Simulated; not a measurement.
CdI2 (CdI2 type)

```yaml
crystal:
  lattice:
    - [4.24228, 0.00000, 0.00000]
    - [-2.12114, 3.67393, 0.00000]
    - [0.00000, 0.00000, 6.82527]
  atoms:
    - { symbol: Cd, position: [0.00000, 0.00000, 0.00000] }
    - { symbol: I, position: [0.33333, 0.66667, 0.25350] }
    - { symbol: I, position: [0.66667, 0.33333, 0.74650] }
```

Scan: atom 2 (I, nearest neighbour Cd at 2.999 Å; its periodic images, 4.2 Å or more away, move with it) is displaced along Cartesian [111], direction (0.577, 0.577, 0.577) in Cartesian axes, by s. The other atoms stay.

These are PBE-D3(BJ) (plane waves to 420 eV, PAW, scalar-relativistic) values and carry that method's errors. k mesh 7×7×4 (Γ-centred), Fermi-Dirac smearing 0.05 eV. E stands for the smeared free energy. CdI2 was relaxed with its symmetry unable to fall. Spin-orbit coupling is left out, though I is heavy. The PAW data are the program's earlier set. ΔE is measured from the undisplaced structure.

```csv
s (Å),ΔE (meV/cell)
-0.300,123.1
-0.240,75.1
-0.180,40.3
-0.120,withheld
-0.060,4.1
0.000,0.0
0.060,3.7
0.120,14.3
0.180,30.7
0.240,52.2
0.300,78.1
```

Question: Fit a polynomial form (powers 2, 3, 4) to the given rows and predict ΔE at s = -0.120.

Answer: Least squares on the 10 given rows: ΔE = (1083)·s² + (-831.9)·s³ + (382.5)·s⁴, in meV/cell with s in Å; root-mean-square residual 0.05 meV/cell. At -0.120 the fit gives 17.1 meV/cell; the calculation gives 17.1 meV/cell, the same to the digits shown. The quadratic term alone would give 15.6 meV/cell.

(A displaced cell: forces are minus the slopes of the energy, force constants its curvatures, and phonons follow from these.)
